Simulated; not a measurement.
An ordered 4-atom cell of MgCdS₂ on the rocksalt lattice (R-3m), relaxed with r2SCAN: 4 runs, each a calculation of independent-particle optics. Space group R-3m (No. 166), trigonal; conventional cell a = 3.774 Å, c = 18.505 Å, 19.02 Å³ an atom. Mg is surrounded by 6 S at 2.63 Å; Cd is surrounded by 6 S at 2.71 Å; S is surrounded by 3 Mg at 2.63 Å and 3 Cd at 2.71 Å. Note: simulated data, non-magnetic, for a generated structure that need not be the stable one.

```yaml
crystal:
  lattice:
    - [1.88678, 1.08933, 6.16825]
    - [-1.88678, 1.08933, 6.16825]
    - [0.00000, -2.17866, 6.16825]
  atoms:
    - { symbol: Mg, position: [0.00000, 0.00000, 0.00000] }
    - { symbol: Cd, position: [0.50000, 0.50000, 0.50000] }
    - { symbol: S, position: [0.25411, 0.25411, 0.25411] }
    - { symbol: S, position: [0.74589, 0.74589, 0.74589] }
```

On meshes this coarse, single peaks can be features of the mesh. No local fields, no excitons; the zone sum runs over the cells of the mesh, and ε∞ includes the bands left out of the spectrum. Up to four peaks are listed, those above 15 % of the tallest and inside the complete range; the four can differ from row to row. Rows marked drawn have settings drawn at random (some not listed).

```
functional  k mesh  broadening (eV)  scissors (eV)  range (eV)  settings  direct gap on the mesh before scissors (eV)  ε∞ xx  ε∞ yy  ε∞ zz  complete up to (eV)  tallest peaks of mean ε₂ (eV)
       PBE   6×6×6              0.1           0.00        0–13    chosen                                         1.59   7.32   7.32   7.51                 13.0            4.55 5.25 6.55 7.50
    r2SCAN   6×6×6              0.1           0.00        0–13    chosen                                         2.15   6.26   6.26   6.41                 13.0            5.10 5.85 7.70 8.05
       LDA   4×4×4             0.05           0.30        0–15     drawn                                         1.33   7.50   7.50   7.70                 15.0            4.65 4.90 5.30 6.65
```

Question: Estimate from these rows what the further settings give.
```tsv
functional	k mesh	broadening (eV)	scissors (eV)	range (eV)	settings
PBE	6×6×6	0.1	1.02 (to HSE06)	0–13	chosen
```

Answer:

| functional | k mesh | broadening (eV) | scissors (eV) | range (eV) | settings | direct gap on the mesh before scissors (eV) | ε∞ xx | ε∞ yy | ε∞ zz | complete up to (eV) | tallest peaks of mean ε₂ (eV) |
| --- | --- | --- | --- | --- | --- | --- | --- | --- | --- | --- | --- |
| PBE | 6×6×6 | 0.1 | 1.02 (to HSE06) | 0–13 | chosen | 1.59 | 6.35 | 6.35 | 6.50 | 13.0 | 5.60 6.25 7.60 8.55 |

The fundamental gap is indirect (1.41 eV with PBE on 6×6×6); the table holds the direct one.

The runs are scalar-relativistic, without spin-orbit coupling.

Run times: 4 timed runs behind this (inputs of 4 atoms) took 11 to 38 s of wall time each, on 4 threads of Arm Neoverse V1. Launch command: `dft run input.yaml --threads 4 --pin off --max-ram 3686MiB --backend cpu --events-out ev --progress --plain --runs-dir out`. The hosts were shared, and the program was a development build.
